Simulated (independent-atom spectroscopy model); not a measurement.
# X-ray reflectivity of InSb / SrTiO₃

Simulated: specular X-ray reflectivity by Parratt recursion with Névot-Croce roughness and Henke factors; no beam divergence or background; θ is the grazing angle of incidence, not 2θ. Photon energy 8047.8 eV; layers from the top.

```tsv
layer	density (g/cm³)	thickness (nm)	roughness of its top (nm)
InSb	5.67	4.1	0.26
SrTiO₃	5.12	substrate	0.66
```

```
θ (°)  log₁₀ R
  0.1    -0.03
 0.15    -0.04
  0.2    -0.06
 0.25    -0.10
  0.3    -0.19
 0.35    -0.90
  0.4    -1.31
 0.45    -1.59
  0.5    -1.81
 0.55    -2.00
  0.6    -2.17
 0.65    -2.32
  0.7    -2.46
 0.75    -2.59
  0.8    -2.72
 0.85    -2.84
  0.9    -2.96
 0.95    -3.08
    1    -3.19
 1.05    -3.30
  1.1    -3.40
 1.15    -3.50
  1.2    -3.59
 1.25    -3.67
  1.3    -3.75
 1.35    -3.82
  1.4    -3.89
 1.45    -3.95
  1.5    -4.02
 1.55    -4.08
  1.6    -4.13
 1.65    -4.19
  1.7    -4.25
 1.75    -4.31
  1.8    -4.37
 1.85    -4.43
  1.9    -4.49
 1.95    -4.55
    2    -4.61
 2.05    -4.67
```

The reflectivity stays below one half from 0.35° on. Away from its ends the grid shows no minima deeper than 0.02 in log₁₀ R, and log₁₀ R is -4.7 at 2.05°.
